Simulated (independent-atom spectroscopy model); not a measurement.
# Ta₂Zn₂SnO₈: electron backscattering and penetration

Material: Ta₂Zn₂SnO₈, density 7.171 g/cm³ (from a DFT-relaxed cell). Monte Carlo simulation with 6000 electron tracks, free-atom Dirac elastic cross sections and the Joy-Luo stopping power; no straggling, secondaries or channelling.

Beam tilt 0° from the normal.

```csv
beam (keV),backscatter coefficient,mean exit energy / beam energy,depth holding 99 % of tracks (nm),median deposition depth (nm),radius holding 90 % of exits (nm)
2,0.33,0.70,42,13,19
30,0.38,0.73,2500,760,1300
50,0.39,0.73,5800,1800,3200
```

Run: 2.4 s of CPU time on 1 thread of Intel(R) Xeon(R) Processor @ 2.60GHz (shared host), peak memory 0.87 GiB.
